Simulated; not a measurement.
GaSb (zinc blende), relaxed with PBEsol (plane waves, PAW): a = b = c = 6.112 Å, α = β = γ = 90.00°.

* **gap (eV)**: none
* **ΔH_f (eV/atom)**: -0.12
* **B₀ by P(V) fit (GPa)**: 51.6
* **K_Hill (GPa)**: 51.5
* **G_Hill (GPa)**: 31.0
* **highest Γ mode, no LO–TO term (cm⁻¹)**: 219
* **Θ_D (K)**: 255

The same phase is relaxed and computed with r²SCAN in the same code. What are the cell and these values now?

a = 6.133 Å, b = 6.133 Å, c = 6.133 Å, α = 90.00°, β = 90.00°, γ = 90.00°.

* **gap (eV)**: 0.42
* **ΔH_f (eV/atom)**: -0.23
* **B₀ by P(V) fit (GPa)**: 52.8
* **K_Hill (GPa)**: 53.4
* **G_Hill (GPa)**: 34.8
* **highest Γ mode, no LO–TO term (cm⁻¹)**: 223
* **Θ_D (K)**: 270

All cells were relaxed under the symmetry of their starts (and spin orders); stability against distortions was not tested throughout. Scalar-relativistic: spin–orbit coupling is off unless named, which matters more the heavier the elements.

Potentials: the earlier of the program's two PAW sets. The files were generated under PBE; for other functionals the program regenerates the frozen cores, and for LDA and PBEsol the local potential too.

The program is a plane-wave DFT code.

Formation energies count from the lowest solids of the elements computed at the same level, not from gases.
